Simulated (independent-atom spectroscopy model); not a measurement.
## Ti₈C₅: calculated X-ray and electron spectroscopy data

Density 4.575 g/cm³ (from a DFT-relaxed cell); formula mass 443 g/mol; mass fractions Ti 86.5 %, C 13.5 %.

**X-ray fluorescence.** Simulated primary fluorescence of a thick homogeneous sample (Sherman equation, xraylib cascade cross sections); no secondary enhancement or detector response. Only a fixed set of main lines is modelled (Kα, Kβ; from Sc Lℓ, Lη, Lα, Lβ1-4,6,15, Lγ1-3; from Gd Mα and Mβ, which are rough), and Siegbahn partners within 80 eV are merged at their weighted mean. Lines under 1 keV or 0.3 % are left out.

Conditions: 17.479 keV photons, incidence 30°, take-off 60° from the surface.

| energy (keV) | assignment | relative intensity | depth (μm) |
| --- | --- | --- | --- |
| 4.509 | Ti Kα1,2 | 100.0 | 14 |
| 4.932 | Ti Kβ1,3 | 15.5 | 17 |

The depth is the 1/e sampling depth of each line in this geometry.

**Electron-excited X-ray lines.** Simulated for a thin foil from relativistic binary-encounter-Bethe cross sections with tabulated yields, Coster-Kronig feeding and branching; no absorption or detector response. Only a fixed set of main lines is modelled (Kα, Kβ; from Sc Lℓ, Lη, Lα, Lβ1-4,6,15, Lγ1-3; from Gd Mα and Mβ, which are rough), and Siegbahn partners within 80 eV are merged at their weighted mean. Lines under 0.5 % are left out.

Conditions: 120 keV beam, spectrum up to 20 keV.

```
energy (keV)  assignment  relative intensity
       0.277     C Kα1,2                25.3
       0.395       Ti Lℓ                 9.7
       0.401       Ti Lη                 3.4
       0.452    Ti Lα1,2                23.6
       0.458      Ti Lβ1                 8.7
       0.529    Ti Lβ3,4                 3.2
       4.509    Ti Kα1,2               100.0
       4.932    Ti Kβ1,3                13.0
```

**Photoelectron survey.** Simulated survey. Each area is atoms × Dirac-Hartree-Slater cross section × dipole angular factor (unpolarised light) × TPP-2M mean free path, with flat transmission and tabulated elemental binding energies, so there are no chemical shifts. The TPP-2M gap parameter is set to 0, which shortens the paths if the solid is an insulator. Listed are full shells bound by more than 14 eV, with kinetic energy above 150 eV and area above 1 % of the strongest (a doublet is listed only if both partners pass the cuts on binding and kinetic energy, and then whole if its stronger partner passes 1 %); Auger lines and the 2s levels of N, O and F are left out, and shallow levels are bands in real solids.

Conditions: photon energy 1253.6 eV, 90° between source and analyser.

```
binding energy (eV)  assignment  relative intensity
               32.6       Ti 3p                21.1
               58.7       Ti 3s                12.0
              284.2        C 1s                15.5
              453.8    Ti 2p3/2               100.0
              460.2    Ti 2p1/2                51.1
              560.9       Ti 2s                53.9
```

**Electron mean free paths.** Calculated: TPP-2M for λ, Dirac partial waves of free atoms for elastic scattering, and the effective attenuation length L = λ(1 − 0.738 ω), ω being the single-scattering albedo. The TPP-2M gap parameter is set to 0, which shortens the paths if the solid is an insulator. Both formulas are extrapolated above 2 keV.

TPP-2M valence count per formula unit: 52; free-electron plasmon energy 21.1 eV.

```csv
energy (eV),inelastic λ (nm),elastic (nm),transport (nm),albedo,attenuation length (nm)
100,0.507,0.227,0.523,0.492,0.323
200,0.682,0.318,0.977,0.411,0.475
300,0.864,0.401,1.53,0.361,0.634
931,1.91,0.795,6.72,0.222,1.60
5000,7.36,2.58,87.4,0.078,6.93
7950,10.9,3.73,189,0.054,10.4
8000,10.9,3.75,191,0.054,10.5
10000,13.2,4.47,276,0.046,12.8
```
